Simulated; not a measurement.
Q: NbGa3 in space group I4/mmm (No. 139; Nb on 2a, Ga on 2b, Ga on 4d) is relaxed with PBE in a plane-wave PAW code. What lattice parameters of the conventional cell result?

A: a = 3.825 Å, c = 8.801 Å.

The workflow started from a Materials Project entry (that database holds measured and hypothetical structures alike); the Crystallography Open Database files this formula in space group No. 139, but the cells were not matched. Its standing as an ambient phase is unchecked. The cell was relaxed with PBE under the symmetry of its start; its stability against distortions is not shown here. The run is not spin-polarised. Axis ratios of metals converge slowly with the k-mesh, so a and c are less sure than the volume.

Potentials: the later of the program's two PAW sets.
